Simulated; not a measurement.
In plane-wave PAW PBEsol, HfSO in the cubic phase (P2_13; Hf on 4a, S on 4a, O on 4a) relaxes to a = 5.646 Å. O has 3 nearest neighbours from 2.06 Å (trigonal planar). Against the elements it lies at -2.57 eV/atom, with no fitted shifts.

It is gapped at this level: 2.75 eV (indirect). The valence maximum lies at Γ and the conduction minimum on the Γ–R line, 79 % of the way from Γ (8 equivalent valleys). The screened hybrid HSE06 puts the gap at 3.99 eV. Gap from PBEsol with spin–orbit coupling: 2.64 eV. Electrons at the band edge weigh 0.82, 0.89, 0.89 mₑ (principal values).

An equation-of-state fit gives a bulk modulus of 150 GPa.

The first step of the workflow began from a Materials Project structure, measured or hypothetical; the Crystallography Open Database copy checked does not list it. Its standing as an ambient phase is unchecked. The cell was relaxed with PBEsol under the symmetry of its start; whether a distortion lowers the energy is not shown. No spin polarisation was allowed. The references are the lowest solids computed at this level, not always the standard phases (solids in place of the gases). Scalar-relativistic: spin–orbit coupling is off unless named, which matters more the heavier the elements.

Potentials: the earlier of the program's two PAW sets. The files were generated under PBE; for other functionals the program regenerates the frozen cores, and for LDA and PBEsol the local potential too.
